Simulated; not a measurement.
Consider the following.

Relaxed Mg$_{2}$Sn (antifluorite type, space group Fm-3m):

```
Mg2Sn
1.0
    0.00000     3.40801     3.40801
    3.40801     0.00000     3.40801
    3.40801     3.40801     0.00000
Sn Mg
1 2
Direct
  0.00000   0.00000   0.00000
  0.25000   0.25000   0.25000
  0.75000   0.75000   0.75000
```

Scan: atom 1 (Sn, nearest neighbour Mg at 2.951 Å; its periodic images, 4.8 Å or more away, move with it) is displaced along Cartesian x, direction (1.000, 0.000, 0.000) in Cartesian axes, by s. The other atoms stay.

The numbers are results of PBE (plane waves to 420 eV, PAW, scalar-relativistic), not measurements. k mesh 10×10×10 (Γ-centred), Fermi-Dirac smearing 0.05 eV. The energy includes the smearing's −TS. With partly filled bands, energies and forces of such displacements shift with the k mesh and the smearing. At this level the bands of Mg2Sn touch or barely overlap; measurements give the solid a gap. Mg2Sn was relaxed with its symmetry unable to fall. The PAW data are the program's earlier set. The zero of ΔE is the undisplaced structure.

The scan covers s from -0.890 to 0.890 Å in 11 points.

Is this a single well or a double well?

A single well with its minimum at or next to zero displacement.

Is the energy the same for equal positive and negative displacements?

Even: the same for both signs. With its periodic images moving along, the atom's site symmetry in this cell is m-3m.

What force acts on the atom along the line at s = -0.890 Å?

2.73 eV/Å.

What is the force constant k = d²E/ds² of this move at s = 0?

4.24 eV/Å².

(For displaced atoms, the force is minus the slope of the energy, and its curvature is a force constant, which sets phonon frequencies.)
